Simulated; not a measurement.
Polymorphs of RbCl, each relaxed with the unnamed program at the r²SCAN level (PAW):

A: CsCl type (Pm-3m)
a = b = c = 3.933 Å, α = β = γ = 90.00°

```json
[
 {"atom": "Rb", "site": "1a", "symmetry": "m-3m", "x": "0.0000", "y": "0.0000", "z": "0.0000"},
 {"atom": "Cl", "site": "1b", "symmetry": "m-3m", "x": "0.5000", "y": "0.5000", "z": "0.5000"}
]
```

B: rock salt (Fm-3m)
a = b = c = 6.6145 Å, α = β = γ = 90.00°

| atom | site | symmetry | x | y | z |
|---|---|---|---|---|---|
| Rb | 4a | m-3m | 0.0000 | 0.0000 | 0.0000 |
| Cl | 4b | m-3m | 0.5000 | 0.5000 | 0.5000 |

### Question
Put the candidates in order of energy per atom at 0 K, lowest first, for r²SCAN.

### Answer
B (+0 meV/atom), A (+21 meV/atom)

### Question
Give each one's gap.

### Answer
A 5.76 eV; B 5.55 eV.

Not the usual ambient phase: A. All cells were relaxed under the symmetry of their starts (and spin orders); stability against distortions was not tested throughout. Scalar-relativistic: spin–orbit coupling is off unless named, which matters more the heavier the elements.

Energies hold the estimated change up to a 700 eV cutoff; steps of a few meV lie near the error of the meshes.

Potentials: the later of the program's two PAW sets.
